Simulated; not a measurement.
This cell of TlBr (CsCl type) is off equilibrium:

```yaml
crystal:
  lattice:
    - [8.10641, 0.00000, 0.00000]
    - [4.05321, 4.05321, 0.00000]
    - [0.00000, 0.00000, 4.05321]
  atoms:
    - { symbol: Tl, position: [0.00000, 0.00000, 0.00000] }
    - { symbol: Tl, position: [0.50000, 0.00000, 0.00000] }
    - { symbol: Br, position: [0.00000, 0.50000, 0.48355] }
    - { symbol: Br, position: [0.50000, 0.50000, 0.51645] }
```

The numbers are results of PBE (plane waves to 420 eV, PAW, scalar-relativistic), not measurements. k mesh 8×8×8 (Γ-centred), Fermi-Dirac smearing 0.05 eV. Compression counts positive. Spin-orbit coupling is left out, though Tl is heavy. TlBr was relaxed with its symmetry unable to fall.

**Question.** Predict the force on every atom, in eV/Å.

**Answer.** 
| atom | Fx | Fy | Fz |
|---|---|---|---|
| Tl1 | 0.000 | 0.000 | 0.000 |
| Tl2 | 0.000 | 0.000 | 0.000 |
| Br3 | 0.000 | 0.000 | 0.012 |
| Br4 | 0.000 | 0.000 | -0.012 |

(For displaced atoms, the force is minus the slope of the energy, and its curvature is a force constant, which sets phonon frequencies.)
